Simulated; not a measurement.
BaSi$_{2}$ (fluorite), relaxed with PBE (plane waves, PAW): a = 7.2743 Å, b = 7.2743 Å, c = 7.2743 Å, α = 90.00°, β = 90.00°, γ = 90.00°.

| Property | Result |
|---|---|
| B₀ by P(V) fit (GPa) | 28.0 |

The same phase is relaxed and computed with HSE06 in the same code. What are the cell and these values now?

a = b = c = 7.239 Å, α = β = γ = 90.00°.

* **B₀ by P(V) fit (GPa)**: 30.8

Constructed cells (a structure type filled with these elements, in neither database checked): BaSi2, fluorite. All cells were relaxed under the symmetry of their starts (and spin orders); stability against distortions was not tested throughout. Scalar-relativistic: spin–orbit coupling is off unless named, which matters more the heavier the elements.

Potentials: the later of the program's two PAW sets.

The program is a plane-wave DFT code.
